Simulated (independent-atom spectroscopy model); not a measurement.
**Electron backscattering and penetration of YbSmSe₃**

Material: YbSmSe₃, density 7.276 g/cm³ (from a cell in the Crystallography Open Database). Monte Carlo simulation with 6000 electron tracks, free-atom Dirac elastic cross sections and the Joy-Luo stopping power; no straggling, secondaries or channelling.

Beam tilt 45° from the normal.

```tsv
beam (keV)	backscatter coefficient	mean exit energy / beam energy	depth holding 99 % of tracks (nm)	median deposition depth (nm)	radius holding 90 % of exits (nm)
7	0.49	0.77	240	65	140
10	0.50	0.77	410	110	230
25	0.51	0.78	1900	500	1000
```

Run: 1.2 s of CPU time on 1 thread of Intel(R) Xeon(R) Processor @ 2.60GHz (shared host), peak memory 0.87 GiB.
